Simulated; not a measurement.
Monolayer P (Pm in the vacuum cell, 10 atoms; P with 3 neighbours (trigonal pyramidal)) under equal strain ε along x and y, atoms relaxed, r²SCAN+D4 in a plane-wave PAW code. Strained cells keep size and symmetry, so buckling is not allowed; words on stability below refer to the unstrained layer.

```tsv
ε (%)	tension xx (N/m)	gap on the k-mesh (eV)
-4	-3.18	1.20
-2	-1.42	1.32
0	0.00	1.36
2	?	?
4	1.93	1.52
```

Fit the shown tensions and predict the withheld one.

A parabola gives σ = 0.01 + 63.8ε + (-394)ε² N/m, whose slope estimates C11 + C12. At ε = 0.02 that is 1.13 N/m. The run itself gave 1.10 N/m.

Do the same for the gap, with a straight line.

E_g = 1.37 + (3.83)ε eV gives 1.45 eV. The run gave 1.43 eV.

The layer was cut from a bulk entry of the Materials Project (measured or hypothetical); whether that bulk phase is the ambient one, and whether the layer has been isolated, was not checked. Symmetry was held in the r²SCAN+D4 relaxation; its stability against distortions is not shown here.

Potentials: the later of the program's two PAW sets.
